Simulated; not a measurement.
Li2Se (anti-fluorite) was relaxed and computed twice (plane waves, PAW), once with LDA and once with PBE.

|  | run 1 | run 2 |
|---|---|---|
| cell | a = 6.006 Å, b = 6.006 Å, c = 6.006 Å, α = 90.00°, β = 90.00°, γ = 90.00° | a = b = c = 5.849 Å, α = β = γ = 90.00° |
| gap (eV) | 2.98 | 2.74 |
| ΔH_f (eV/atom) | -1.27 | -1.31 |
| B₀ by P(V) fit (GPa) | 33.7 | 38.5 |
| electron conductivity mass (mₑ) | 0.38 | 0.36 |

Which run used which functional?

Run 1 is PBE, run 2 is LDA.

All cells were relaxed under the symmetry of their starts (and spin orders); stability against distortions was not tested throughout. Spin–orbit coupling is left out wherever it is not named.

Potentials: the later of the program's two PAW sets.

The program is a plane-wave DFT code.

Formation energies count from the lowest solids of the elements computed at the same level, not from gases.
